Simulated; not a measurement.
A generator proposed this cell of Zn2SnN2.

```
Zn Sn N
1.0
     4.10543    0.00000    0.00000
     0.00000    4.10543    0.00000
     0.00000    0.00000    4.42552
Zn Sn N
2 1 2
Direct
  0.50000 0.00000 0.79934
  0.00000 0.50000 0.79934
  0.50000 0.50000 0.21905
  0.50000 0.00000 0.20529
  0.00000 0.50000 0.20529
```

The calculation used an electronic-structure code, DFT PBE, scalar-relativistic, plane waves, PAW. Cutoff 420 eV; k points 4×4×4 on the computed 5-atom cell (Γ-centred); Gaussian smearing, width 0.10 eV; no spin polarisation.

The zero of energy is the elements' standard structures at the same level (N₂ as a molecule); no fitted shifts are applied. The references include grey tin.

Task: Estimate its pressure, forces and energy as it stands.

Result: The pressure is 16.9 GPa (the mean over three directions, positive in compression), the largest force is 3.37 eV/Å, and the energy is +1.22 eV/atom against the elements. The shortest distance is 1.80 Å.

Task: How much does it gain on relaxing, and where does it end?

Result: Relaxing gains about 0.57 eV/atom (the start's value is from the coarse mesh, so the gain is rough) in 21 ionic steps and ends at +0.66 eV/atom on the finer mesh. The symmetry goes from P4mm (No. 99) to P4/mmm (No. 123). The volume per atom grows by 21.8 %, from 14.9 to 18.2 Å³. The shortest distance goes from 1.80 Å (Zn–N) to 1.81 Å (Zn–N). Conventional cell: a = 5.015 Å, c = 3.614 Å. Around Zn lie 2 N at 1.81 Å; around Sn lie 4 N at 2.51 Å; N is surrounded by 2 Zn at 1.81 Å and 2 Sn at 2.51 Å.

The last run used an 8×8×10 mesh (in the run's order of axes) for its 5-atom cell and Gaussian smearing of 0.10 eV. The relaxation can't lower the symmetry of the start. A structure relaxed within its symmetry needn't be a true minimum. Another cell of Zn2SnN2 relaxed alike, in C2/m (a Materials Project cell), lies 0.48 eV/atom lower, so this cell isn't the stable form at this level.

Wall time of the runs, where recorded: PBE single point (5 atoms), 7.2 s; PBE cell relaxation (4 runs, 5 to 10 atoms), 37 s to 64 min each. They ran on one thread of Intel Xeon at 2.5 GHz (Skylake/Cascade Lake). Launch command: `dft run input.yaml --threads 1 --pin off --max-ram 2560MiB --backend cpu --events-out ev --progress --plain --runs-dir out`. The times give a sense of scale, and aren't a controlled comparison. The hosts were shared with other jobs. The program was a development build.
